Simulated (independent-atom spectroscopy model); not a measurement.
SrGe₂Rh₂: neutron scattering length density

Material: SrGe₂Rh₂, density 7.624 g/cm³ (from a DFT-relaxed cell). Computed from tabulated neutron scattering lengths and cross sections; absorption goes as the wavelength, and magnetic scattering is left out. The compound holds a resonant absorber, so the scattering length and the 1/v rule are uncertain.

Wavelength 1.798 Å.

```
Scattering length density                                : 3.68 × 10⁻⁶ Å⁻²
Critical q                                               : 0.0136 Å⁻¹
Absorption coefficient                                   : 3.09 cm⁻¹
Incoherent coefficient                                   : 0.0107 cm⁻¹
N × coherent cross section (no crystal structure)        : 0.332 cm⁻¹
1/e length, absorption and incoherent                    : 3.22 mm
X-ray scattering length density at Cu Kα (rₑNΣf₁, Henke) : 56.0 × 10⁻⁶ Å⁻²
```
